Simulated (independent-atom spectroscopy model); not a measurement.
## Microprobe k-ratios of YPb₃

Material: YPb₃, density 10.517 g/cm³ (from a cell in the Crystallography Open Database). k-ratios are calculated against notional pure-element standards by Monte Carlo with 8000 tracks; absorption is included, secondary fluorescence is not, and H to Be give no line.

Beam 20 keV at normal incidence, take-off angle 40°.

| line | mass share (%) | k-ratio | k / mass fraction | escaping fraction | mean depth (nm) |
| --- | --- | --- | --- | --- | --- |
| Y Lα | 12.5 | 0.116 | 0.93 | 0.59 | 280 |
| Pb Mα | 87.5 | 0.792 | 0.91 | 0.64 | 280 |

Run: 2.2 s of CPU time on 1 thread of Intel(R) Xeon(R) Processor @ 2.60GHz (shared host), peak memory 0.87 GiB. The time includes the standards where they had not yet been cached.
